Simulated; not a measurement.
BaO (NiAs type, space group No. 194) at seven volumes, HSE06 in a plane-wave PAW code, shape and atoms relaxed at each. One row is withheld.

| V (Å³/atom) | P (GPa) |
|---|---|
| 18.583 | 8.55 |
| 19.196 | 5.23 |
| 19.808 | 2.40 |
| 20.421 | 0.00 |
| 21.034 | -2.04 |
| 21.646 | -3.78 |
| 22.259 | ? |

Q: Fit the shown pressures and predict the withheld one.

A: Third-order Birch–Murnaghan: P = (3/2)B₀(x^(7/2) − x^(5/2))[1 + (3/4)(B′ − 4)(x − 1)] with x = (V₀/V)^(2/3). Least squares on the six rows gives V₀ = 20.422 Å³/atom, B₀ = 73.71 GPa, B′ = 4.37. At V = 22.259, x = 0.9442 and P = -5.26 GPa. The run itself gave -5.25 GPa.

Space group P6_3/mmc (NiAs type). The first step of the workflow began from a Materials Project structure, measured or hypothetical; the Crystallography Open Database copy checked does not list it. It is not the phase usual at ambient conditions (space group No. 225). The cell was relaxed with HSE06 under the symmetry of its start; its stability against distortions is not shown here. Spin–orbit coupling is left out wherever it is not named.

Potentials: the later of the program's two PAW sets.
